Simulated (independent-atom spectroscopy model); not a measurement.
Ion backscattering of Li₄Nb₂Fe₃Co₃O₁₆

Material: Li₄Nb₂Fe₃Co₃O₁₆, density 4.697 g/cm³ (from a DFT-relaxed cell). Calculated for a thin film: kinematic factor at the mean atomic weight, Rutherford cross section in the laboratory frame with L'Ecuyer screening, area = atoms × cross section. Energy loss, isotope splitting and nuclear resonances are left out, resolution is ideal, and atoms about as light as the ion give no peak.

Conditions: 2 MeV ⁴He ions, scattering angle 150°.

| energy (keV) | assignment | relative intensity | kinematic factor | cross section (b/sr) |
| --- | --- | --- | --- | --- |
| 169 | Li | 0.53 | 0.0844 | 0.00652 |
| 770 | O | 27.5 | 0.3848 | 0.0850 |
| 1530 | Fe | 60.2 | 0.7649 | 0.993 |
| 1552 | Co | 64.9 | 0.7758 | 1.07 |
| 1703 | Nb | 100.0 | 0.8514 | 2.48 |
